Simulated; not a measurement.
AlN in space group P6_3mc (No. 186; Al on 2a, Al on 2b, N on 2a, N on 2b) at seven volumes, DFT-LDA with PAW potentials, shape and atoms relaxed at each. One row is withheld.

```
V (Å³/atom)  P (GPa)  gap on the k-mesh (eV)
-----------  -------  ----------------------
9.305          23.76                    4.07
9.612          14.65                    4.04
9.919           6.79                    4.01
10.225         -0.01                    3.97
10.532         -5.87                    3.94
10.839        -10.95                    3.90
11.146             ?                       ?
```

Q: Fit the shown pressures and predict the withheld one.

A: P = (3/2)B₀(x^(7/2) − x^(5/2))[1 + (3/4)(B′ − 4)(x − 1)] with x = (V₀/V)^(2/3). Least squares on the six rows gives V₀ = 10.225 Å³/atom, B₀ = 210 GPa, B′ = 3.84. At V = 11.146, x = 0.9441 and P = -15.35 GPa. The run itself gave -15.33 GPa.

Q: Do the same for the gap.

A: A parabola in y = ln(V/V₀) gives E_g = 3.97 + (-1.2)y + (-2)y² eV; at y = 0.0862 that is 3.86 eV. The run gave 3.66 eV, so one smooth curve does not hold; the edges may move to other bands or points.

The cell is a constructed one: a structure type filled with these elements. Its sites differ from those of the usual phase in this space group: another stacking or structure type. The cell was relaxed with LDA under the symmetry of its start; phonons on a q-mesh show no instability.

Potentials: the later of the program's two PAW sets.
